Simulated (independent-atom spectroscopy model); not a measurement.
Model calculation of the angle-resolved photoelectron peak ratio of a uniform film on a substrate, with effective attenuation lengths from TPP-2M inelastic mean free paths (nominal band gaps) corrected for elastic scattering by the single-scattering albedo, Dirac-Hartree-Slater cross sections, magic-angle geometry in the dipole approximation. Angles are from the surface normal. Film CeO₂ (6.99 g/cm³) on SiC (3.21 g/cm³), photon energy 1486.7 eV, peaks Ce 3d5/2 (film) and C 1s (substrate).

Attenuation lengths: 0.961 nm for the film peak in the film, 1.67 nm for the substrate peak in the film and 2.32 nm in the substrate.

Q: The model is R = R∞·[1 − exp(−d/(L_f cos θ))]/exp(−d/(L_s cos θ)), with L_f and L_s the lengths of the film and substrate peaks in the film, and R∞ = 6.307 the ratio of the two bulk signals. How thick is the film?

```
emission angle (°)  film/substrate ratio
                 0                  9.22
                10                  9.39
                20                  9.95
                30                  11.0
                40                  12.9
                45                  14.4
                50                  16.5
                55                  19.5
```

A: d = 1.2 nm. At normal emission 1 − exp(−d/L_f) = 0.713 and exp(−d/L_s) = 0.488, which gives R ≈ 9.22.
